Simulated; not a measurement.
A run. Input:

Input:
```yaml
crystal:
  lattice:
    - [5.13305673, 0.0, 0.0]
    - [-2.566528365, 4.4453575273, 0.0]
    - [0.0, 0.0, 3.9287180777]
  atoms:
    - { symbol: Y, position: [0.0, 0.0, 0.0] }
    - { symbol: Fe, position: [0.3333333333, 0.6666666667, 0.0] }
    - { symbol: Fe, position: [0.6666666667, 0.3333333333, 0.0] }
    - { symbol: Fe, position: [0.5, 0.0, 0.5] }
    - { symbol: Fe, position: [0.5, 0.5, 0.5] }
    - { symbol: Fe, position: [0.0, 0.5, 0.5] }
kpoints:
  mp_grid: { grid: [9, 9, 10] }
  band_path:
    path:
      - [[0.0, 0.0, 0.0], [0.5, 0.0, 0.0], [0.3333333333, 0.3333333333, 0.0], [0.0, 0.0, 0.0], [0.0, 0.0, 0.5], [0.5, 0.0, 0.5], [0.3333333333, 0.3333333333, 0.5], [0.0, 0.0, 0.5]]  # Γ-M-K-Γ-A-L-H-A
      - [[0.5, 0.0, 0.5], [0.5, 0.0, 0.0]]  # L-M
      - [[0.3333333333, 0.3333333333, 0.5], [0.3333333333, 0.3333333333, 0.0]]  # H-K
    npoints: 12
hamiltonian:
  xc: r2scan
  pseudopotentials: { kind: paw }
magnetization: { spin_polarized: true }
scf:
  n_extra_bands: 19
  convergence: { dr2_threshold: 0.0000000001 }
  occupations: { method: gaussian, width: 0.1 }
checkpoint: { write: metal.run }
output:
  forces: true
  stress: true
  eigenvalues: true
  cutoff_correction: 700 eV
  dos:
    e_range: [-15.0, 12.0]
    de: 0.05
    nscf_kmesh: { grid: [14, 14, 16] }
    projected: { site_lists: { cell: [Fe, Y] } }
```

Output (shortened):

```
Pseudopotential: Y, paw, valence charge 11
Pseudopotential: Fe, paw, valence charge 16
Functional definition: r2SCAN
Crystal: 6 atoms, lattice volume = 89.647 Å³
Basis set: ecut = 500 eV, 2271 PW (Γ), exchange–correlation on 160×160×120 points (64 copies of the dense FFT grid, shifted against one another)
Bands: 65, of which v1, the nominal top of the filled ones, is band 46 counted from 1 (45 counted from 0)
Symmetry: 24 space group operations
Space group: P6/mmm (ITA 191), of the structure as read, at distance tolerance 4.5e-5 Å
k-points: 72 of 810
SCF iter   1: F=—  HF=-26289.081006 eV  |F-HF|=—  |Δ(HF+E_count)|=         —  Δρ=8.00e-2 (↑3.93e-2 ↓8.00e-2)  dr2=8.50e0  dr2_τ=3.23e-2  dr2_m=4.91e-1  M=12.428 μB ∫|m|=14.180 μB  β_m=1.00  ethr=3.10e-3  ⟨swp⟩=5.5  Hψ=30075  notcnv=0  defer=86
Mixer restart at iter 1: flushing history
preconditioner: auto → Kerker (q_TF=auto, 2.735 Å⁻¹)
spin=Collinear: Kerker preconditioning applied to the charge; magnetization (m = ρ↑ − ρ↓) channel mixes plain (no charge-response kernel on spin).
SCF iter   2: F=—  HF=-26286.811640 eV  |F-HF|=—  |Δ(HF+E_count)|=    2.27e0  Δρ=3.21e-2 (↑1.07e-2 ↓3.21e-2)  dr2=9.20e-1  dr2_τ=3.28e-2  dr2_m=2.48e-1  M=12.481 μB ∫|m|=14.851 μB  β_m=1.00  ethr=3.10e-3  ⟨swp⟩=2.7  Hψ=16511  notcnv=0  defer=1072  κ⁻¹=1.0e0(r=1)
SCF iter   3: F=—  HF=-26287.465149 eV  |F-HF|=—  |Δ(HF+E_count)|=   6.54e-1  Δρ=9.44e-3 (↑9.24e-3 ↓9.44e-3)  dr2=5.37e-1  dr2_τ=1.57e-3  dr2_m=4.89e-3  M=12.400 μB ∫|m|=15.126 μB  β_m=1.00  ethr=1.01e-3  ⟨swp⟩=2.1  Hψ=13931  notcnv=0  defer=1088  κ⁻¹=4.1e-2(r=2)
SCF iter   4: F=—  HF=-26288.283802 eV  |F-HF|=—  |Δ(HF+E_count)|=   8.19e-1  Δρ=8.56e-3 (↑8.56e-3 ↓7.60e-3)  dr2=5.00e-1  dr2_τ=7.48e-4  dr2_m=4.55e-3  M=12.365 μB ∫|m|=15.179 μB  β_m=1.00  ethr=5.90e-4  ⟨swp⟩=2.4  Hψ=11406  notcnv=0  defer=1088  κ⁻¹=1.6e-3(r=3)
SCF iter   5: F=—  HF=-26289.203473 eV  |F-HF|=—  |Δ(HF+E_count)|=   9.20e-1  Δρ=5.76e-3 (↑5.76e-3 ↓4.34e-3)  dr2=2.47e-1  dr2_τ=9.93e-4  dr2_m=2.42e-3  M=12.255 μB ∫|m|=15.277 μB  β_m=1.00  ethr=5.49e-4  ⟨swp⟩=3.0  Hψ=19572  notcnv=0  defer=1076  κ⁻¹=2.6e-4(r=4)
SCF iter   6: F=—  HF=-26289.117990 eV  |F-HF|=—  |Δ(HF+E_count)|=         —  Δρ=4.47e-3 (↑2.10e-3 ↓4.47e-3)  dr2=2.21e-2  dr2_τ=1.30e-3  dr2_m=3.28e-3  M=12.166 μB ∫|m|=15.305 μB  β_m=1.00  ethr=2.72e-4  ⟨swp⟩=2.6  Hψ=14665  notcnv=0  defer=1114
Mixer restart at iter 6: flushing history
SCF iter   7: F=—  HF=-26289.145889 eV  |F-HF|=—  |Δ(HF+E_count)|=   2.79e-2  Δρ=3.11e-3 (↑2.13e-3 ↓3.11e-3)  dr2=1.50e-2  dr2_τ=2.49e-4  dr2_m=3.24e-4  M=12.145 μB ∫|m|=15.344 μB  β_m=1.00  ethr=2.43e-5  ⟨swp⟩=2.0  Hψ=14201  notcnv=0  defer=1111  κ⁻¹=1.0e0(r=1)
SCF iter   8: F=—  HF=-26289.167290 eV  |F-HF|=—  |Δ(HF+E_count)|=   2.14e-2  Δρ=2.13e-3 (↑1.74e-3 ↓2.13e-3)  dr2=8.11e-3  dr2_τ=1.33e-4  dr2_m=6.30e-5  M=12.143 μB ∫|m|=15.390 μB  β_m=1.00  ethr=1.65e-5  ⟨swp⟩=2.6  Hψ=16953  notcnv=0  defer=1111  κ⁻¹=1.2e-1(r=2)
SCF iter  25: F=-26289.178276 eV  HF=-26289.178276 eV  |F-HF|=3.64e-12  |Δ(HF+E_count)|=  5.46e-11  Δρ=1.33e-7 (↑1.06e-7 ↓1.33e-7)  dr2=2.84e-11  dr2_τ=2.01e-13  dr2_m=6.72e-13  M=12.166 μB ∫|m|=15.433 μB  ethr=1.00e-12  ⟨swp⟩=9.0  Hψ=39016  notcnv=0
SCF 1 converged in 25 iterations: F = -26289.178276 eV  dr2 = 2.84e-11
Stability not checked (another_mixer)
NSCF: frozen V_eff on 111 k-points
NSCF: frozen V_eff on 216 k-points
SCF converged after 25 iterations
Magnetization: 12.1662 μB (51.5831 up, 39.4169 down)
Absolute magnetization: 15.4349 μB (∫|ρ↑−ρ↓|, with the PAW one-centre terms)
Spin contamination: 1.1535 ħ² per cell (⟨S²⟩ above its minimum at these occupations)
Per-site moments (μB) at R_I (Å): [(-0.3715843488548909, 1.2224733200001685), (2.6941590151472776, 1.0149843698822576), (2.694159015147278, 1.0149843698822576), (2.7799660570697693, 1.0149843698822576), (2.7799660570697693, 1.0149843698822576), …
Free energy (F): -26289.178276 eV
Harris-Foulkes:  -26289.178276 eV  (|F-HF|=3.64e-12)
Internal energy: -26289.152319 eV  (E = F + TS)
E sigma→0 (E₀):  -26289.165297 eV
Entropy (-TS):   -0.025958 eV (-4.326 meV/atom)
Estimated correction to a cutoff of 700 eV: -0.012328 eV
Fermi energy:    15.030719 eV
--- Per-component energies (eV) ---
  E_band       = -1510.159749
  E_kinetic    = 2050.329247
  E_local      = -13668.583575  (includes V_loc(G=0)·N_el)
  E_nonlocal   = 1166.046855
  E_hartree    = 5796.349641
  E_xc         = -732.110473
  E_vxc        = -1059.747186  (∫ρ·V_xc dr)
  E_paw        = -9739.750273  (= ΣΔE_a)
  E_vpaw       = -1663.584773  (= ΣTr[D̂ρ^β])
  E_aug_tail   = 0.001301  (compensation charges beyond the density's cutoff)
  E_vtau       = 72.678552  (kinetic-family band-sum trace: ∫τ·v_τ [+ j·A + Jᵃ·Aᵃ] dr)
  E_ewald      = -11159.833713
  E_core_change = -1.601328  (= ΣΔE_core)
  E_smearing   = -0.025958  (= −TS)
  E_closure    =  0.000000  (closes the sum)
  Σ components = -26289.178276   (vs F -26289.178276, Δ=0.00e0)
  [band-id]    e_kinetic+e_local+e_nonlocal+2·e_hartree+e_vxc+e_vpaw+e_augmentation_tail+e_vtau = -1510.160298   (vs E_band -1510.159749, Δ=-5.50e-4)
--- Forces (eV/Å), atoms counted from 1 ---
  atom   1  Y      0.00000000     0.00000000     0.00000000
  atom   2  Fe     0.00000000     0.00000000     0.00000000
  atom   3  Fe     0.00000000     0.00000000     0.00000000
  atom   4  Fe     0.00000000     0.00000000     0.00000000
  atom   5  Fe     0.00000000     0.00000000     0.00000000
  atom   6  Fe     0.00000000     0.00000000     0.00000000
  max |Σ_I F_I| component: 0.0 eV/Å
--- Stress (GPa, compression-positive) ---
        0.128822       0.000000       0.000000
        0.000000       0.128822       0.000000
        0.000000       0.000000       0.052244
  P = ⅓ Tr σ = 0.1033 GPa (1.033 kbar)
--- Band table (eV; the first three rows and the last of 144) ---
  k-point 0 ↑: bands = ["-77.2251", "-77.1895", "-77.1895", "-77.0016", "-76.9982", "-42.0211", "-42.0211", "-41.9958", "-41.9310", "-41.9188", "-41.8800", "-41.8800", "-41.8013", "-41.8013", "-41.7870", "-41.7870", "-41.6672", "-41.6672", "-41.5499", …
  k-point 1 ↑: bands = ["-77.2244", "-77.1895", "-77.1895", "-77.0016", "-76.9989", "-42.0205", "-42.0205", "-41.9887", "-41.9386", "-41.9188", "-41.8938", "-41.8938", "-41.7988", "-41.7988", "-41.7731", "-41.7731", "-41.6702", "-41.6702", "-41.5421", …
  k-point 2 ↑: bands = ["-77.2226", "-77.1895", "-77.1895", "-77.0015", "-77.0007", "-42.0191", "-42.0191", "-41.9691", "-41.9572", "-41.9200", "-41.9200", "-41.9188", "-41.7916", "-41.7916", "-41.7468", "-41.7468", "-41.6789", "-41.6789", "-41.5230", …
  k-point 71 ↓: bands = ["-72.9620", "-72.9620", "-72.9445", "-72.8853", "-72.8853", "-37.8278", "-37.8278", "-37.8229", "-37.7856", "-37.7856", "-37.7156", "-37.6600", "-37.6600", "-37.5978", "-37.5678", "-37.5499", "-37.5499", "-37.5148", "-37.5003", …
```

Cost: roughly 7 core-minutes on shared cores.

The workflow started from a Materials Project entry (that database holds measured and hypothetical structures alike); the Crystallography Open Database files this formula in space group No. 191, but the cells were not matched. Its standing as an ambient phase is unchecked. The r²SCAN relaxation kept the symmetry of its start; whether a distortion lowers the energy is not shown. The run started spin-polarised, from site moments left out of the input above, and ended ferrimagnetic (Y against Fe), a state chosen from 4 collinear starts compared on coarse meshes (ties went to the first, and starts can fall back to one state), not a proven ground state. Other orbital occupations within this spin state were not tried. For itinerant 3d metals, meta-GGAs of the SCAN family and hybrids are commonly reported to give too large moments. Spin–orbit coupling is left out wherever it is not named.

Potentials: the later of the program's two PAW sets.

The program is a plane-wave DFT code.
